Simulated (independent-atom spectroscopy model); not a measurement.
**AlV₃: neutron scattering length density**

Material: AlV₃, density 5.434 g/cm³ (from a DFT-relaxed cell). Computed from tabulated neutron scattering lengths and cross sections; absorption goes as the wavelength, and magnetic scattering is left out.

Wavelength 1.798 Å.

| Item | Value |
| --- | --- |
| Scattering length density | 0.386 × 10⁻⁶ Å⁻² |
| Critical q | 0.00440 Å⁻¹ |
| Absorption coefficient | 0.282 cm⁻¹ |
| Incoherent coefficient | 0.278 cm⁻¹ |
| N × coherent cross section (no crystal structure) | 0.0282 cm⁻¹ |
| 1/e length, absorption and incoherent | 17.9 mm |
| X-ray scattering length density at Cu Kα (rₑNΣf₁, Henke) | 42.3 × 10⁻⁶ Å⁻² |
